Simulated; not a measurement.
Values for one crystal, relaxed and computed with DFT-PBE with PAW potentials; other levels are named.

```yaml
volume_per_atom: 12.48 Å³
band_gap: 1.66 eV (smallest direct gap 1.66 eV)
Electron effective mass, band 3 of 3 at the edge: 0.46 along [100], 0.46 along [110], 0.67 along [111] (mₑ)
Electron effective mass, band 1 of 3 at the edge: 1.0 along [110], 0.76 along [111] (mₑ)
Pressure derivative B′: 4.5
Formation energy from the elements (no fitted shifts): -2.25 eV/atom
conduction_band_minimum: at Γ
```

Task: Which of these materials gives this?
A. TiPbO3, cubic perovskite
B. Cs2O2, Immm (Cs on 4i, O on 4g)
C. SiO2, P6_3/mmc (Si on 2c, O on 4f)
D. SiO2, Fd-3m (Si on 8a, O on 16c)

Result: A, TiPbO3, cubic perovskite

Space group Pm-3m (cubic perovskite). This is a known high-temperature phase of the composition, computed here at zero pressure and temperature. Symmetry was held in the PBE relaxation; whether a distortion lowers the energy is not shown. No spin polarisation was allowed. The program gave a warning on the electronic state, which may not be the lowest. The references are the lowest solids computed at this level, not always the standard phases (solids in place of the gases). Scalar-relativistic: spin–orbit coupling is off unless named, which matters more the heavier the elements.

Potentials: the later of the program's two PAW sets.
